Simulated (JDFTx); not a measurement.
YSi(110) slab cut from bulk YSi (space group Cmcm, indices of the conventional cell, lattice of the Materials Project entry mp-9972, not re-optimised): 10 atoms in 10 planes, a 1x1 cell of 21.86 Å² (|a| = 3.834, |b| = 5.702 Å), 8.3 Å between the outermost planes, Si outermost, slab composition Y4Si6, cell height 24.5 Å, 6×4×1 k mesh, Fermi smearing 0.01 Ha, no spin polarisation. Whether this polymorph is the ambient one wasn't checked.

Profiles through the double layer of this slab, charged, in CANDLE, water, 0.5 M NaCl; PBE, GBRV ultrasoft potentials, plane waves to 20/100 Ha, a modified build of JDFTx. z is the height above the outermost atoms, φ the plane-averaged electrostatic potential energy of an electron (zero in the bulk liquid), ρ_b the bound charge of solvent and ions, s the cavity shape function (0 in the solid, 1 in the liquid).

```
z (Å)  n (e/Å³)     s  φ (eV)  ρ_b (10⁻³ e/Å³)
-----  --------  ----  ------  ---------------
0.84     0.0728  0.00  -1.777            -2.35
1.30     0.0250  0.01  -0.875            -5.56
1.75     0.0069  0.07  -0.254            -6.14
2.21     0.0018  0.24  -0.099            -1.51
2.66     0.0004  0.52  -0.074             0.11
3.11     0.0001  0.78  -0.063             0.03
3.57     0.0000  0.95  -0.056             0.00
4.02     0.0000  1.00  -0.050            -0.01
4.47     0.0000  1.00  -0.045            -0.01
4.93     0.0000  1.00  -0.041            -0.01
5.38     0.0000  1.00  -0.037            -0.01
5.84     0.0000  1.00  -0.033            -0.01
6.29     0.0000  1.00  -0.030            -0.01
6.74     0.0000  1.00  -0.027            -0.01
7.20     0.0000  1.00  -0.024            -0.01
7.65     0.0000  1.00  -0.022            -0.01
```

Task: Is the electrode positively or negatively charged, and roughly by how much?

Result: Positively: σ = 11.5 μC/cm² per face. The liquid's bound charge is of the opposite sign overall, and far from the surface φ decays with the screening length (4.3 Å).
